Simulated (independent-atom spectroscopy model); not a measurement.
Simulated: angle-resolved photoelectron peak ratio of a uniform film on a substrate, with effective attenuation lengths from TPP-2M inelastic mean free paths (nominal band gaps) corrected for elastic scattering by the single-scattering albedo, Dirac-Hartree-Slater cross sections, magic-angle geometry in the dipole approximation. Angles are from the surface normal. Film Nb₂O₅ (4.19 g/cm³) on SiO₂ (2.2 g/cm³), photon energy 1486.7 eV, peaks Nb 3p3/2 (film) and Si 2s (substrate).

Attenuation lengths: 1.98 nm for the film peak in the film, 2.28 nm for the substrate peak in the film and 3.46 nm in the substrate.

Question: The model is R = R∞·[1 − exp(−d/(L_f cos θ))]/exp(−d/(L_s cos θ)), with L_f and L_s the lengths of the film and substrate peaks in the film, and R∞ = 2.866 the ratio of the two bulk signals. How thick is the film?

```
emission angle (°)  film/substrate ratio
                 0                  3.48
                10                  3.56
                20                  3.80
                30                  4.26
                40                  5.11
                45                  5.78
                50                  6.73
                55                  8.15
```

Answer: d = 1.7 nm. At normal emission 1 − exp(−d/L_f) = 0.577 and exp(−d/L_s) = 0.475, which gives R ≈ 3.48.
